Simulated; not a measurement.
Calculated ⁹⁷Mo nuclear quadrupole resonance for Si₂Mo under strain

Cell: a structure deposited in the COD, relaxed with PBE at fixed cell and then changed (z compressed by 3 %, ions relaxed).

```
Si Mo
1.0
    -1.60000    1.60000    3.81258
     1.60000   -1.60000    3.81258
     1.60000    1.60000   -3.81258
Si Mo
2 1
Direct
  0.33456 0.33456 0.00000
  0.66544 0.66544 0.00000
  0.00000 0.00000 0.00000
```

Atom numbers follow the list; atoms alike are taken as one site, whose name carries the number of the first.

The numbers come from a DFT calculation (PBE, plane waves and PAW, scalar-relativistic, 420 eV cutoff, Γ-centred 20×20×20 k-points, Fermi–Dirac smearing 0.05 eV).

⁹⁷Mo: I = 5/2, Q = 255.0 mb (year-2017 value). Static lattice, zero field.

Task: The simulated lines lie at 9.19, 18.4 MHz. What are |C_Q|, η and |V_zz| at Mo?

Result: For I = 5/2 and η = 0 the lines are 3|C_Q|/20 and twice that; η pulls their ratio below 2. Here |C_Q| = 61.3 MHz, η = 0.00 and |V_zz| = 9.94 × 10²¹ V/m². The calculation gives V_zz negative; the lines don't show the sign. The site has 10 Si at 2.55–2.59 Å.

An axis of threefold or higher order runs through Mo, so V_zz lies along it and η is zero.

With no gap above 0.1 eV, as in a metal, the gradients can converge slowly in k. Without spin–orbit coupling (the program notes it for Mo) the gradients can shift by some per cent, and by up to a factor of two, as the program warns. At this changed cell the PBE pressure is 10 GPa.

Run time: the run behind this (3 atoms in its input) took 48 s of wall time on one thread of Arm Neoverse V1, with a peak memory of 0.68 GiB. Launch command: `dft run input.yaml --threads 1 --pin off --max-ram 3072MiB --backend cpu --events-out ev --progress --plain --runs-dir out`. The host was shared, and the program was a development build.
